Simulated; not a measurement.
Ce:
```xyz
2
Lattice="1.5255 -3.0273 0.0000 1.5255 3.0273 0.0000 0.0000 0.0000 5.1434" Properties=species:S:1:pos:R:3 pbc="T T T"
Ce     1.5255    -2.4373     3.8576
Ce     1.5255     2.4373     1.2859
```

Relaxed with PBEsol. Special points in fractions of this cell's reciprocal vectors: Γ (0.000, 0.000, 0.000); Y (-0.500, 0.500, 0.000); C0 (-0.313, 0.687, 0.000); Σ0 (0.313, 0.313, 0.000); Z (0.000, 0.000, 0.500); A0 (0.313, 0.313, 0.500); E0 (-0.313, 0.687, 0.500); T (-0.500, 0.500, 0.500); S (0.000, 0.500, 0.000); R (0.000, 0.500, 0.500).

Q: List the band energies nearest the Fermi level at these points for PBEsol (plane waves, PAW).

A: In eV from the Fermi level; about four levels below and three above (degenerate sets whole), none deeper than 8.9 eV; points with the same levels are listed once.

```tsv
k	below	above
Γ	-2.41 -1.94 -0.23	0.02 0.03 0.05
Y	-2.28 -0.54 -0.08	0.13 0.19 0.78
C0	-2.74 -0.44 -0.23	0.24 0.27 0.46
Z	-1.81 -1.81 -0.13 -0.13	0.19 0.19 0.73 0.73
A0	-1.27 -1.27 -0.77 -0.77	0.40 0.40 0.49 0.49
T	-2.23 -2.23 -1.23 -1.23	0.69 0.69 0.83 0.83
S	-2.94 -1.99 -1.98	0.05 0.14 0.35
R	-2.45 -2.45 -1.01 -1.01	0.18 0.18 0.62 0.62
```

Space group Cmcm. The workflow started from an entry of the Crystallography Open Database (COD), which files this formula under 3 space groups. It is not the phase usual at ambient conditions (space group No. 225). Symmetry was held in the PBEsol relaxation; whether a distortion lowers the energy is not shown. The workflow began spin-polarised and lost its moments. The 4f shell is in the valence. No Hubbard U is applied. Spin–orbit coupling is left out wherever it is not named.

Potentials: the later of the program's two PAW sets.
